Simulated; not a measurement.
The relaxed structure here is a generated cell of Si2W: the first start was made by a random draw of sites in a space group, and the end was not matched to a known phase here, so it may be hypothetical. Known forms of Si2W include space group No. 139.

A relaxed structure of Si₂W. Computed with PBEsol (plane waves to 420 eV, PAW, scalar-relativistic).

```
CELL_PARAMETERS angstrom
      4.51777     0.00000     0.00000
      0.00000     4.67421     0.00000
      0.00000     0.00000     8.51150
ATOMIC_POSITIONS crystal
  Si 0.74840 0.80004 0.24047
  Si 0.74840 0.19996 0.74047
  Si 0.25160 0.80004 0.24047
  Si 0.25160 0.19996 0.74047
  Si 0.50000 0.20719 0.02577
  Si 0.50000 0.79281 0.52577
  Si 0.50000 0.34686 0.36854
  Si 0.50000 0.65314 0.86854
  W  0.00000 0.92089 0.96462
  W  0.00000 0.07911 0.46462
  W  0.00000 0.32302 0.18688
  W  0.00000 0.67698 0.68688
```

Task: Determine the symmetry and give the standard cell with its independent sites.

Result: Space group Pmc2₁ (No. 26); a = 4.518 Å, b = 4.674 Å, c = 8.512 Å, α = β = γ = 90.00°

| atom | site | symmetry | x | y | z |
|---|---|---|---|---|---|
| Si | 4c | 1 | 0.2516 | 0.2000 | 0.7405 |
| Si | 2b | m.. | 0.5000 | 0.2072 | 0.0258 |
| Si | 2b | m.. | 0.5000 | 0.3469 | 0.3685 |
| W | 2a | m.. | 0.0000 | 0.0791 | 0.4646 |
| W | 2a | m.. | 0.0000 | 0.3230 | 0.1869 |

Task: Give the shortest distances between elements (the closest pairs, up to four, under 3.6 Å).

Result: Si–Si 2.24 Å; Si–W 2.54 Å; W–W 2.62 Å.

* **Volume per atom**: 14.98 Å³
* **Band gap**: zero (metallic)
* **Density of states at the Fermi level**: about 0.38 states/eV/atom (0.05 eV Fermi–Dirac broadening, 10×10×6 k-mesh)

No spin polarisation in the result.

It was reached from a disturbed copy of a Cmmm (No. 65) cell, against which it lies -0.37 eV/atom.
